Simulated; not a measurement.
VGe2N4:
```yaml
crystal:
  lattice:
    - [2.97576, 0.00000, 0.00000]
    - [-1.48788, 2.57708, 0.00000]
    - [0.00000, 0.00000, 41.00000]
  atoms:
    - { symbol: N, position: [0.33333, 0.66667, 0.41210] }
    - { symbol: Ge, position: [0.66667, 0.33333, 0.42703] }
    - { symbol: N, position: [0.66667, 0.33333, 0.47235] }
    - { symbol: V, position: [0.00000, 0.00000, 0.50000] }
    - { symbol: N, position: [0.66667, 0.33333, 0.52765] }
    - { symbol: Ge, position: [0.66667, 0.33333, 0.57297] }
    - { symbol: N, position: [0.33333, 0.66667, 0.58790] }
```
The run is spin-polarised.
The layer is periodic in x and y and isolated along z.

Relaxed with r²SCAN+D4.

**Question.** All from plane-wave PAW r²SCAN+D4, unless another level is named. Give the net moment.

**Answer.** 0.14 μB per atom.

**Question.** Next, the Bader charges?

**Answer.** N -1.58 to -1.47, Ge +2.12, V +1.86 e.

Space group P-6m2 (MA2Z4 (prismatic core, outer Z over the empty site)-type). The layer was typed in or built on a layer type; whether it exists free-standing was not checked. Symmetry was held in the r²SCAN+D4 relaxation; its stability against distortions is not shown here. The final state is ferromagnetic, chosen from 2 collinear starts compared on coarse meshes (ties went to the first, and starts can fall back to one state), not a proven ground state. Other orbital occupations within this spin state were not tried. No Hubbard U is applied.

Potentials: the later of the program's two PAW sets.
